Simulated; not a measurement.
Given:

BeS:
Space group F-43m (No. 216); a = 4.796 Å, b = 4.796 Å, c = 4.796 Å, α = 90.00°, β = 90.00°, γ = 90.00°

```csv
atom,site,symmetry,x,y,z
Be,4a,-43m,0.0000,0.0000,0.0000
S,4d,-43m,0.7500,0.7500,0.7500
```
(The calculation used a cell of 2 atoms; values per cell refer to that cell.)

This is the LDA-relaxed structure.

### Question
All from the unnamed program at the LDA level (PAW), unless another level is named. Estimate the hole effective mass, band 2 of 3 at the edge.

### Answer
0.53 along [100], 0.53 along [110], 1.3 along [111] (mₑ).

### Question
What about the hole effective mass, band 3 of 3 at the edge?

### Answer
0.34 along [100], 0.22 along [110], 0.19 along [111] (mₑ).

### Question
And the smallest direct gap on the standard path?

### Answer
5.49 eV.

Symmetry was held in the LDA relaxation.

Potentials: the earlier of the program's two PAW sets. The files were generated under PBE; for other functionals the program regenerates the frozen cores, and for LDA and PBEsol the local potential too.
